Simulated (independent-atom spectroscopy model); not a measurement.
Simulated ion backscattering from a thin film (Rutherford cross sections with L'Ecuyer screening, mean atomic weights, no energy loss or resonances); ideal resolution, and atoms about as light as the ion give no peak. Conditions: 3 MeV ⁷Li ions, scattering angle 165°.

Problem. Every element of the compound shows at least one peak. Which elements are present, and in what ratio?

```
energy (keV)  relative intensity
        1099                10.2
        1739               100.0
        2049                59.1
```

In this model the signal per atom, relative to the largest, is 0.173 for the peak at 1099, 0.508 for the peak at 1739, 1.00 for the peak at 2049.

Solution. V₁₀Si₃Ge₃. Assignments: 1099 Si, 1739 V, 2049 Ge. Intensity over signal per atom gives Si 10.2/0.173 ≈ 59, V 100.0/0.508 ≈ 200, Ge 59.1/1.00 ≈ 59, in the ratio 3 : 10 : 3.
